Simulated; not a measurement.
**Question.** Each is relaxed and computed with plane-wave PAW r²SCAN. Which is the only metal?
A. LaInO3, Pnma (La on 4c, In on 4b, O on 4c, O on 8d)
B. HfSiO4, I4_1/amd (Hf on 4a, Si on 4b, O on 16h)
C. HfCoSi, Pnma (Hf on 4c, Co on 4c, Si on 4c)
D. HfO2, fluorite

**Answer.** C, HfCoSi, Pnma (Hf on 4c, Co on 4c, Si on 4c). HfCoSi: metal; HfSiO4: gap 6.00 eV (indirect); HfO2: gap 4.30 eV (direct); LaInO3: gap 3.50 eV (direct). Spin orders computed, not proven ground states: HfCoSi, Pnma (Hf on 4c, Co on 4c, Si on 4c) ferromagnetic. Not the usual ambient phase: HfO2, fluorite. Standing as an ambient phase not checked: HfCoSi, Pnma (Hf on 4c, Co on 4c, Si on 4c); LaInO3, Pnma (La on 4c, In on 4b, O on 4c, O on 8d). Unstable at this level: HfO2, fluorite. All cells were relaxed under the symmetry of their starts (and spin orders); stability against distortions was not tested throughout. Rows with no word on spin ran without spin polarisation. Scalar-relativistic: spin–orbit coupling is off unless named, which matters more the heavier the elements.

Potentials: the later of the program's two PAW sets.
